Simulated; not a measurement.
hypothetical SnSe2 (rutile)

```xyz
6
Lattice="6.5637 0.0000 0.0000 0.0000 6.5637 0.0000 0.0000 0.0000 4.0254" Properties=species:S:1:pos:R:3 pbc="T T T"
Sn     0.0000     0.0000     0.0000
Sn     3.2819     3.2819     2.0127
Se     2.0136     2.0136     0.0000
Se     5.2955     1.2682     2.0127
Se     1.2682     5.2955     2.0127
Se     4.5501     4.5501     0.0000
```

The atoms are displaced by Q × the pattern below (from a DFPT mode at Γ, largest move 1; Q in Å), at fixed cell. It is one choice among 2 degenerate patterns.

```json
[
 {"atom": "Sn1", "x": "-0.282", "y": "-0.838", "z": "0.000"},
 {"atom": "Sn2", "x": "0.282", "y": "-0.838", "z": "0.000"},
 {"atom": "Se3", "x": "-0.776", "y": "0.630", "z": "0.000"},
 {"atom": "Se4", "x": "0.776", "y": "0.630", "z": "0.000"},
 {"atom": "Se5", "x": "0.776", "y": "0.630", "z": "0.000"},
 {"atom": "Se6", "x": "-0.776", "y": "0.630", "z": "0.000"}
]
```

Calculation: PBE (plane waves to 420 eV, PAW, scalar-relativistic). k mesh 7×7×12 (Γ-centred), Fermi-Dirac smearing 0.05 eV. E stands for the smeared free energy. With partly filled bands, energies and forces of such displacements shift with the k mesh and the smearing. At this level the bands of SnSe2 touch or barely overlap. SnSe2 was placed on the rutile prototype; in this space group it isn't among the measured cells at hand, so it is a hypothetical phase, unless it forms under other conditions; the measured ambient cells at hand have space group No. 164. SnSe2 was relaxed with its symmetry unable to fall. ΔE is measured from the undisplaced structure. The last digit holds for this mesh only.

| Q (Å) | ΔE (meV/cell) |
|---|---|
| -0.660 | 467.9 |
| -0.550 | 80.5 |
| -0.440 | -150.4 |
| -0.330 | -203.5 |
| -0.220 | -135.6 |
| -0.110 | withheld |
| 0.000 | 0.0 |
| 0.110 | withheld |
| 0.220 | -135.6 |
| 0.330 | -203.5 |
| 0.440 | -150.4 |
| 0.550 | 80.5 |
| 0.660 | 467.9 |

### Question
Fit an even polynomial form (powers 2, 4, 6) to the given rows and predict ΔE at Q = -0.110.

### Answer
Least squares on the 11 given rows: ΔE = (-3568)·Q² + (17320)·Q⁴ + (-15290)·Q⁶, in meV/cell with Q in Å; root-mean-square residual 1.45 meV/cell. At -0.110 the fit gives -40.7 meV/cell; the calculation gives -41.4 meV/cell, so the interpolation is off by 0.7 (+1.7 %). The quadratic term alone would give -43.2 meV/cell: it is negative, as the undisplaced cell is unstable along this move.

(A displaced cell: forces are minus the slopes of the energy, force constants its curvatures, and phonons follow from these.)
